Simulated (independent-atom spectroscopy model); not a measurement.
Li₃Al₂FeO₆: ion backscattering

Material: Li₃Al₂FeO₆, density 3.107 g/cm³ (from a DFT-relaxed cell). Calculated for a thin film: kinematic factor at the mean atomic weight, Rutherford cross section in the laboratory frame with L'Ecuyer screening, area = atoms × cross section. Energy loss, isotope splitting and nuclear resonances are left out, resolution is ideal, and atoms about as light as the ion give no peak.

Conditions: 2 MeV ⁴He ions, scattering angle 120°.

```
energy (keV)  assignment  relative intensity  kinematic factor  cross section (b/sr)
         269          Li                 2.5            0.1344                0.0128
         927           O                53.3            0.4635                 0.137
        1277          Al                49.2            0.6384                 0.379
        1612          Fe               100.0            0.8062                  1.54
```
